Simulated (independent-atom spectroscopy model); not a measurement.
**X-ray reflectivity of ZrN / ZnSe / In / SnO₂ / GaN**

Simulated: specular X-ray reflectivity by Parratt recursion with Névot-Croce roughness and Henke factors; no beam divergence or background; θ is the grazing angle of incidence, not 2θ. Photon energy 6930.3 eV; layers from the top.

```csv
layer,density (g/cm³),thickness (nm),roughness of its top (nm)
ZrN,6.98,33.1,0.18
ZnSe,4.53,16.2,0.26
In,6.46,13.7,0.84
SnO₂,6.22,11.3,0.83
GaN,6.15,substrate,0.43
```

| θ (°) | log₁₀ R |
| --- | --- |
| 0.07 | -0.01 |
| 0.09 | -0.01 |
| 0.11 | -0.01 |
| 0.13 | -0.02 |
| 0.15 | -0.02 |
| 0.17 | -0.02 |
| 0.19 | -0.03 |
| 0.21 | -0.03 |
| 0.23 | -0.04 |
| 0.25 | -0.04 |
| 0.27 | -0.05 |
| 0.29 | -0.05 |
| 0.31 | -0.06 |
| 0.33 | -0.07 |
| 0.35 | -0.08 |
| 0.37 | -0.10 |
| 0.39 | -0.13 |
| 0.41 | -0.20 |
| 0.43 | -0.42 |
| 0.45 | -0.71 |
| 0.47 | -0.79 |
| 0.49 | -0.89 |
| 0.51 | -1.10 |
| 0.53 | -1.53 |
| 0.55 | -1.30 |
| 0.57 | -1.16 |
| 0.59 | -1.33 |
| 0.61 | -1.77 |
| 0.63 | -2.05 |
| 0.65 | -1.67 |
| 0.67 | -1.59 |
| 0.69 | -1.77 |
| 0.71 | -1.93 |
| 0.73 | -2.03 |
| 0.75 | -2.23 |
| 0.77 | -2.31 |
| 0.79 | -2.16 |
| 0.81 | -2.00 |
| 0.83 | -1.98 |
| 0.85 | -2.21 |
| 0.87 | -2.75 |
| 0.89 | -2.74 |
| 0.91 | -2.39 |
| 0.93 | -2.28 |
| 0.95 | -2.31 |
| 0.97 | -2.48 |
| 0.99 | -2.74 |
| 1.01 | -2.82 |
| 1.03 | -2.82 |
| 1.05 | -2.88 |

The reflectivity stays below one half from 0.43° on. Away from its ends the grid shows 4 minima deeper than 0.02 in log₁₀ R, and log₁₀ R is -2.9 at 1.05°. Above the critical angle this step would barely resolve the fastest fringes.
